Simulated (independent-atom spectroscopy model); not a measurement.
# X-ray reflectivity of TiSi₂ / Si

Model calculation of the specular X-ray reflectivity by Parratt recursion with Névot-Croce roughness and Henke factors; no beam divergence or background; θ is the grazing angle of incidence, not 2θ. Photon energy 8047.8 eV; layers from the top.

| layer | density (g/cm³) | thickness (nm) | roughness of its top (nm) |
| --- | --- | --- | --- |
| TiSi₂ | 3.68 | 4.05 | 0.55 |
| Si | 2.33 | substrate | 0.51 |

(θ (°), log₁₀ R): (0.100, -0.02), (0.150, -0.03), (0.200, -0.06), (0.250, -0.66), (0.300, -1.06), (0.350, -1.33), (0.400, -1.55), (0.450, -1.74), (0.500, -1.92), (0.550, -2.10), (0.600, -2.27), (0.650, -2.45), (0.700, -2.63), (0.750, -2.81), (0.800, -3.01), (0.850, -3.21), (0.900, -3.43), (0.950, -3.65), (1.000, -3.88), (1.050, -4.09), (1.100, -4.28), (1.150, -4.40), (1.200, -4.45), (1.250, -4.46), (1.300, -4.46), (1.350, -4.46), (1.400, -4.47), (1.450, -4.49), (1.500, -4.53), (1.550, -4.58), (1.600, -4.65), (1.650, -4.74), (1.700, -4.83), (1.750, -4.95), (1.800, -5.07), (1.850, -5.22), (1.900, -5.38), (1.950, -5.56), (2.000, -5.76), (2.050, -5.97), (2.100, -6.20), (2.150, -6.41), (2.200, -6.57), (2.250, -6.64), (2.300, -6.63), (2.350, -6.60), (2.400, -6.57), (2.450, -6.56), (2.500, -6.56), (2.550, -6.59), (2.600, -6.63), (2.650, -6.69), (2.700, -6.77), (2.750, -6.86), (2.800, -6.97), (2.850, -7.10), (2.900, -7.25), (2.950, -7.41), (3.000, -7.60), (3.050, -7.81)

The reflectivity stays below one half from 0.25° on. Away from its ends the grid shows 1 minimum deeper than 0.02 in log₁₀ R, and log₁₀ R is -7.8 at 3.05°.
